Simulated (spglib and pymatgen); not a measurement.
BeS is modelled in the cubic space group F-43m (No. 216), the zinc blende structure, Pearson symbol cF8. Lattice parameters: a = b = c = 4.870 Å, α = β = γ = 90.00°. Be on 4a is surrounded by 4 S at 2.109 Å (tetrahedral). S on 4d sees 4 Be at 2.109 Å (tetrahedral). (Neighbours: up to the widest gap in distance over summed covalent radii, below 1.35, at either atom; cation-cation contacts left out.)

Q: Which lines does a powder of this crystal give with Ag Kα radiation (λ = 0.560885 Å)?

A: Simulated powder pattern, Ag Kα, λ = 0.560885 Å (kinematic, ideal powder, no thermal factors, no anomalous dispersion; the 30 strongest lines at most, above 1 %, up to 2θ = 30°):

| 2θ (°) | d (Å) | I/Imax (%) | hkl |
|---|---|---|---|
| 11.45 | 2.812 | 100 | (111) |
| 13.23 | 2.435 | 31 | (200) |
| 18.75 | 1.722 | 46 | (220) |
| 22.02 | 1.468 | 41 | (311) |
| 23.01 | 1.406 | 7.6 | (222) |
| 26.63 | 1.218 | 7.9 | (400) |
| 29.07 | 1.117 | 18 | (331) |
| 29.85 | 1.089 | 10 | (420) |

Structure: Materials Project mp-422, relaxed with DFT. By spglib and pymatgen, symprec 0.01 Å.
